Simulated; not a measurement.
LaGa2 (space group P6/mmm)

Space group P6/mmm (No. 191); a = b = 4.3325 Å, c = 4.4599 Å, α = β = 90.00°, γ = 120.00°

```tsv
atom	site	symmetry	x	y	z
La	1a	6/mmm	0.0000	0.0000	0.0000
Ga	2d	-6m2	0.3333	0.6667	0.5000
```

Equation-of-state scan: isotropic scaling of the cell above, V₀ being its volume. Symmetry pins the atoms to their sites.

Computed with PBE (plane waves to 420 eV, PAW, scalar-relativistic). k mesh 12×12×11 (Γ-centred), Fermi-Dirac smearing 0.05 eV. Energies are smeared free energies. Stress and pressure are positive under compression. LaGa2 is run without spin polarisation. LaGa2 was relaxed with its symmetry unable to fall. ΔE is measured from the relaxed starting cell.

| V (Å³/cell) | ΔE (meV/atom) | P (GPa) |
|---|---|---|
| 60.90 | 177 | 16.9 |
| 63.22 | 106 | 12.4 |
| 65.54 | 56 | 8.5 |
| 67.86 | … | 5.2 |
| 70.18 | 6 | 2.4 |
| 72.50 | 0 | 0.0 |
| 74.82 | 5 | -2.0 |
| 77.14 | 19 | -3.6 |
| 79.46 | 40 | -5.0 |
| 81.78 | 66 | -6.1 |
| 84.10 | … | -7.0 |

What belongs in the gaps?


- 67.86, ΔE (meV/atom): 24
- 84.10, ΔE (meV/atom): 98

(A scan under strain: stresses follow from slopes of the energy per volume, elastic moduli from its curvatures.)
